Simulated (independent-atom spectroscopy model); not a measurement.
X-ray reflectivity of SiO₂ / Si

Model calculation of the specular X-ray reflectivity by Parratt recursion with Névot-Croce roughness and Henke factors; no beam divergence or background; θ is the grazing angle of incidence, not 2θ. Photon energy 8047.8 eV; layers from the top.

| layer | density (g/cm³) | thickness (nm) | roughness of its top (nm) |
| --- | --- | --- | --- |
| SiO₂ | 2.15 | 15 | 0.65 |
| Si | 2.33 | substrate | 0.92 |

| θ (°) | log₁₀ R |
| --- | --- |
| 0.1 | -0.01 |
| 0.15 | -0.01 |
| 0.2 | -0.03 |
| 0.25 | -1.16 |
| 0.3 | -1.57 |
| 0.35 | -1.82 |
| 0.4 | -2.14 |
| 0.45 | -2.49 |
| 0.5 | -2.76 |
| 0.55 | -2.90 |
| 0.6 | -3.01 |
| 0.65 | -3.17 |
| 0.7 | -3.39 |
| 0.75 | -3.61 |
| 0.8 | -3.74 |
| 0.85 | -3.82 |
| 0.9 | -3.91 |
| 0.95 | -4.06 |
| 1 | -4.24 |
| 1.05 | -4.40 |
| 1.1 | -4.50 |
| 1.15 | -4.57 |
| 1.2 | -4.67 |
| 1.25 | -4.81 |
| 1.3 | -4.97 |
| 1.35 | -5.10 |
| 1.4 | -5.19 |
| 1.45 | -5.27 |
| 1.5 | -5.38 |
| 1.55 | -5.51 |
| 1.6 | -5.65 |
| 1.65 | -5.77 |
| 1.7 | -5.87 |
| 1.75 | -5.96 |
| 1.8 | -6.08 |
| 1.85 | -6.21 |
| 1.9 | -6.34 |
| 1.95 | -6.46 |
| 2 | -6.56 |
| 2.05 | -6.67 |

The reflectivity stays below one half from 0.25° on. Away from its ends the grid shows no minima deeper than 0.02 in log₁₀ R, and log₁₀ R is -6.7 at 2.05°.
